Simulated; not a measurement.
**Calculated with an electronic-structure code: CaAl2Ge2, vacancy hop by nudged elastic band**

input.yaml:

```yaml
crystal:
  lattice:
    - [8.29605319, 1.84e-06, 0.0]
    - [-4.148024, 7.18459431, 0.0]
    - [0.0, 0.0, 7.128793]
  atoms:
    - { symbol: Ca, position: [0.00047461, -0.00110362, -0.00268172] }
    - { symbol: Al, position: [0.16663366, 0.33385694, 0.62818458] }
    - { symbol: Al, position: [0.33285118, 0.16779105, 0.36990095] }
    - { symbol: Ge, position: [0.16971386, 0.3350872, 0.2592959] }
    - { symbol: Ge, position: [0.33035892, 0.16036449, 0.73713556] }
    - { symbol: Ca, position: [0.00094531, 0.50164751, -0.00283585] }
    - { symbol: Al, position: [0.17331049, 0.83636098, 0.627716] }
    - { symbol: Al, position: [0.32758548, 0.66076441, 0.37117624] }
    - { symbol: Ge, position: [0.33424825, 0.66956161, 0.73921171] }
    - { symbol: Ca, position: [0.49921732, -0.00434218, 0.00339746] }
    - { symbol: Al, position: [0.66978669, 0.33318803, 0.62667041] }
    - { symbol: Al, position: [0.83107099, 0.16288946, 0.37071281] }
    - { symbol: Ge, position: [0.66725997, 0.3345525, 0.26471028] }
    - { symbol: Ge, position: [0.83646126, 0.16815187, 0.73216956] }
    - { symbol: Ca, position: [0.49833821, 0.49865959, 0.00290864] }
    - { symbol: Al, position: [0.66304998, 0.82837019, 0.62489184] }
    - { symbol: Al, position: [0.83365818, 0.66778976, 0.37230332] }
    - { symbol: Ge, position: [0.66647103, 0.83550012, 0.25986548] }
    - { symbol: Ge, position: [0.83512742, 0.6647825, 0.73995217] }
kpoints:
  mp_grid: { grid: [2, 2, 2] }
magnetization:
  spin_polarized: false
scf:
  occupations: { method: fermi_dirac, width: 0.05 }
hamiltonian:
  pseudopotentials: { kind: paw }
  xc: pbe
basis:
  ecutwfc: 420
neb:
  images: 5
  relax_end_points: true
  climbing: true
  f_tol: 0.05
  max_iterations: 40
  order_check: false
  final_atoms:
    - { symbol: Ca, position: [0.00047461, -0.00110362, -0.00268172] }
    - { symbol: Al, position: [0.16663366, 0.33385694, 0.62818458] }
    - { symbol: Al, position: [0.33285118, 0.16779105, 0.36990095] }
    - { symbol: Ge, position: [0.16971386, 0.3350872, 0.2592959] }
    - { symbol: Ge, position: [0.33035892, 0.16036449, 0.73713556] }
    - { symbol: Ca, position: [0.00094531, 0.50164751, -0.00283585] }
    - { symbol: Al, position: [0.17331049, 0.83636098, 0.627716] }
    - { symbol: Al, position: [0.32758548, 0.66076441, 0.37117624] }
    - { symbol: Ge, position: [0.1694146, 0.83303335, 0.26083944] }
    - { symbol: Ca, position: [0.49921732, -0.00434218, 0.00339746] }
    - { symbol: Al, position: [0.66978669, 0.33318803, 0.62667041] }
    - { symbol: Al, position: [0.83107099, 0.16288946, 0.37071281] }
    - { symbol: Ge, position: [0.66725997, 0.3345525, 0.26471028] }
    - { symbol: Ge, position: [0.83646126, 0.16815187, 0.73216956] }
    - { symbol: Ca, position: [0.49833821, 0.49865959, 0.00290864] }
    - { symbol: Al, position: [0.66304998, 0.82837019, 0.62489184] }
    - { symbol: Al, position: [0.83365818, 0.66778976, 0.37230332] }
    - { symbol: Ge, position: [0.66647103, 0.83550012, 0.25986548] }
    - { symbol: Ge, position: [0.83512742, 0.6647825, 0.73995217] }
```

Launch command:

```bash
dft run input.yaml --threads 4 --pin off --max-ram 8192MiB --backend cpu --events-out ev --progress --plain --runs-dir out
```

Origin of the cell: a database entry, scaled a little.

The cell is 2×2×1 cells of CaAl2Ge2 with one Ge taken out; atom 9 (Ge) hops into the empty site, 4.15 Å away before the end points are relaxed. All atoms were shaken by about 0.02 Å first.

Output (shortened):

```
SCF iter   1: F=—  HF=-41637.839193 eV  Δρ=2.04e-3  dr2=5.33e-2  defer=19
SCF iter   2: F=—  HF=-41637.835307 eV  Δρ=1.18e-3  dr2=1.47e-2  defer=39
SCF iter   3: F=—  HF=-41637.833067 eV  Δρ=3.32e-4  dr2=1.14e-3  defer=39
[… 2 lines left out …]
SCF iter   6: F=—  HF=-41637.832645 eV  Δρ=1.88e-5  dr2=3.11e-6  defer=39
SCF iter   7: F=—  HF=-41637.832646 eV  Δρ=4.98e-6  dr2=1.84e-7  defer=39
SCF iter   8: F=-41637.832646 eV  HF=-41637.832646 eV  Δρ=1.30e-6  dr2=1.14e-8
NEB iter   1: max|band force component| = 3.956e1 eV/Å  barrier→ = 34.7767 eV  barrier← = 34.7768 eV  Δτ_max = 0.2000 Å  (68 SCF iters)
NEB iter   2: max|band force component| = 2.265e1 eV/Å  barrier→ = 18.4967 eV  barrier← = 18.4968 eV  Δτ_max = 0.1987 Å  (50 SCF iters)
NEB iter   3: max|band force component| = 1.175e1 eV/Å  barrier→ = 9.4116 eV  barrier← = 9.4116 eV  Δτ_max = 0.2000 Å  (47 SCF iters)
NEB iter   4: max|band force component| = 4.912e0 eV/Å  barrier→ = 4.9671 eV  barrier← = 4.9671 eV  Δτ_max = 0.1538 Å  (40 SCF iters)
NEB iter   5: max|band force component| = 2.041e0 eV/Å  barrier→ = 3.5330 eV  barrier← = 3.5331 eV  Δτ_max = 0.1174 Å  (38 SCF iters)
NEB iter   6: max|band force component| = 7.162e-1 eV/Å  barrier→ = 3.1075 eV  barrier← = 3.1076 eV  Δτ_max = 0.0643 Å  (37 SCF iters)
NEB iter   7: max|band force component| = 3.514e-1 eV/Å  barrier→ = 3.0299 eV  barrier← = 3.0299 eV  CI = image 3  Δτ_max = 0.0369 Å  (34 SCF iters)
NEB iter   8: max|band force component| = 1.985e-1 eV/Å  barrier→ = 3.0209 eV  barrier← = 3.0210 eV  CI = image 3  Δτ_max = 0.0259 Å  (31 SCF iters)
NEB iter   9: max|band force component| = 8.710e-2 eV/Å  barrier→ = 3.0174 eV  barrier← = 3.0174 eV  CI = image 3  Δτ_max = 0.0672 Å  (29 SCF iters)
NEB iter  10: max|band force component| = 7.787e-2 eV/Å  barrier→ = 3.0109 eV  barrier← = 3.0110 eV  CI = image 3  Δτ_max = 0.0657 Å  (32 SCF iters)
NEB iter  11: max|band force component| = 3.181e-2 eV/Å  barrier→ = 3.0057 eV  barrier← = 3.0057 eV  CI = image 3  Δτ_max = 0.0000 Å  (29 SCF iters)
--- NEB band (7 images, 11 band iterations, 435 SCF iterations, 53 more in tests of the images' electronic states and relaxations of end points) ---
  forward barrier  = 3.005693 eV
  backward barrier = 3.005735 eV
  lagrangian_above_aufbau_ev (what the smearing adds, to first order; not taken off the barriers): saddle image -0.021035 eV, end points -0.009206 and -0.009414 eV
  climbing image's point = of an order that was not read
  energies are F+E_penalty+E_count in eV, relative to image 0
  image     s (Å)  Δ vs image 0  max|band force component| (eV/Å)
      0    0.0000      0.000000                                 —
      1    1.0242      0.624621                          8.492e-3
      2    2.0484      2.009393                          2.210e-2
  *   3    3.0726      3.005693                          3.181e-2
      4    4.0977      2.007512                          2.082e-2
      5    5.1227      0.622023                          8.733e-3
      6    6.1479     -0.000043                                 —
```

The converged band:

| image | path over all atoms (Å) | ΔF (eV) | Ge x | y | z (Å) |
| --- | --- | --- | --- | --- | --- |
| 0 | 0.00 | 0.000 | -0.02 | 4.80 | 5.28 |
| 1 | 1.02 | 0.625 | -0.29 | 4.95 | 4.90 |
| 2 | 2.05 | 2.009 | -0.63 | 5.14 | 4.28 |
| 3 | 3.07 | 3.006 | -1.04 | 5.37 | 3.56 |
| 4 | 4.10 | 2.008 | -1.44 | 5.61 | 2.83 |
| 5 | 5.12 | 0.622 | -1.78 | 5.81 | 2.22 |
| 6 | 6.15 | 0.000 | -2.04 | 5.96 | 1.84 |

Highest image (3), forces in eV/Å:

```xyz
19
Lattice="8.296 0.000 0.000 -4.148 7.185 0.000 0.000 0.000 7.129" Properties=species:S:1:pos:R:3:forces:R:3 pbc="T T T" image=3
Ca   -0.169    0.098   -0.011   -0.014    0.007   -0.008
Al   -0.285    2.862    4.392   -0.005    0.003   -0.008
Al    2.372    0.711    2.729    0.005   -0.002    0.007
Ge    0.346    2.093    1.971   -0.008   -0.001    0.009
Ge    1.746    1.490    5.149    0.009   -0.001   -0.007
Ca   -2.053    3.615   -0.005   -0.006   -0.011    0.000
Al   -2.523    6.246    5.149    0.032   -0.016   -0.013
Al    0.461    4.523    1.968   -0.028    0.020    0.012
Ge   -1.040    5.370    3.559   -0.001   -0.006   -0.001
Ca    4.138   -0.032   -0.005    0.008    0.013    0.000
Al    3.979    2.494    4.468    0.002   -0.001    0.002
Al    6.404    1.094    2.651   -0.003    0.001   -0.007
Ge    4.325    2.289    1.906    0.009   -0.006   -0.003
Ge    6.055    1.290    5.213   -0.009    0.004    0.003
Ca    2.257    3.487    0.000    0.009   -0.004    0.012
Al    1.515    5.996    4.389   -0.005    0.002   -0.008
Al    4.707    4.770    2.726    0.004   -0.004    0.008
Ge    2.503    5.843    1.968   -0.004    0.008    0.009
Ge    3.725    4.931    5.147    0.005   -0.006   -0.006
```

Barrier of this path: 3.01 eV forwards, 3.01 eV backwards, after 11 band iterations.

Caveats: the k mesh is coarse if the cell is a metal; a small cell with a neutral vacancy and no spin, whose shape can make like sites unlike; the cell is held at a rescaled volume, and strain moves barriers; the hop was drawn among near neighbours and need not be the easiest path; few images and a loose tolerance, and neither the top nor the ends were tested for their order.

It ran for 15 min on 4 threads of Arm Neoverse N1 (shared host), peak memory 2.6 GiB, from the program's own first density.
